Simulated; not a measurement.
Fields on a plane of GeSe (GeS type, space group Pnma)

```
CELL_PARAMETERS angstrom
     10.96653     0.00000     0.00000
      0.00000     3.79805     0.00000
      0.00000     0.00000     4.54632
ATOMIC_POSITIONS crystal
  Ge 0.12446 0.25000 0.11589
  Ge 0.37554 0.75000 0.61589
  Ge 0.87554 0.75000 0.88411
  Ge 0.62446 0.25000 0.38411
  Se 0.85174 0.25000 0.51083
  Se 0.64826 0.75000 0.01083
  Se 0.14826 0.75000 0.48917
  Se 0.35174 0.25000 0.98917
```

The slice is a (001) plane (indices of the conventional cell) through the point (0.852, 0.250, 0.511) (fractional), spanned by u = [010] and v = [100] in vectors of this cell: u (3.80 Å) and v (10.97 Å, at 90° to u). It covers one period; positions are fractions (u, v).

Atoms on it: Se at (0.00, 0.00); Se at (0.50, 0.30), 0.1 Å off the plane. Other atoms lie within 1 Å of the plane.

The numbers are results of r2SCAN+rVV10 (plane waves to 500 eV, PAW, scalar-relativistic), not measurements. k mesh 3×9×7. These are valence fields of a PAW run, semicore shells included where kept as valence: close to a nucleus they are smooth pseudo fields. GeSe was relaxed with its symmetry unable to fall.

```
|%%##==--::....::--==##|
|++==--::..    ..::--==|
|==----::..    ..::----|
|----::..        ..::--|
|----::..        ..::--|
|====--::        ::--==|
|++++--::..    ..::--++|
|++==--::..    ..::--==|
|==----::..    ..::----|
|--::::..        ..::::|
|::....................|
|  ......::::::::......|
|    ..::--------::..  |
|    ..--==++++==--..  |
|    ::--==****==--::  |
|    ..--==****==--..  |
|    ..::--====--::..  |
|    ..::::----::::..  |
|    ..::--------::..  |
|    ..----====----..  |
|  ..::--++****++--::..|
|....::==**@@@@**==::..|
|....::==**@@@@**==::..|
|  ..::--++****++--::..|
|    ..::--====--::..  |
|    ....::::::::....  |
|        ........      |
|::::....        ....::|
|----::....    ....::--|
|++==--::........::--==|
|%%##==--::....::--==##|
|@@%%++--::....::--++%%|
```
Scale: ten equal steps from -1.50 (start of ' ') to 1.66 (end of '@'), in the order ' .:-=+*#%@'. Values: log₁₀ of the valence density in e/Å³. The map has 11 points along u (two characters each, u = 0 at the left) and 32 along v (v = 0 in the bottom row). The scale is logarithmic, as a density can span decades between atoms and voids.

```tsv
v \ u	0.00	0.18	0.36	0.55	0.73	0.91
0.94	x	x	5.1	5.9	2.2	x
0.84	x	0.0	5.2	5.9	3.4	<-2.0
0.75	x	x	4.5	5.7	1.0	x
0.66	4.5	5.2	5.5	5.3	5.5	4.7
0.56	5.9	3.3	x	x	<-2.0	5.4
0.47	5.8	3.5	x	x	-0.8	5.3
0.38	6.2	4.9	<-2.0	x	1.8	6.0
0.28	5.6	1.9	x	x	x	5.1
0.19	6.4	6.2	3.8	2.4	5.4	6.4
0.09	<-2.0	2.7	5.9	6.1	5.1	-1.5
0.00	x	x	3.8	5.2	<-2.0	x
```

Values: electrostatic potential energy of an electron, from the cell's mean, in eV. Points within 1 Å of a nucleus are blanked (x), as the pseudised field means little there. Values under -2 eV are set to -2. The zero, the cell's mean, hangs on the PAW cores.
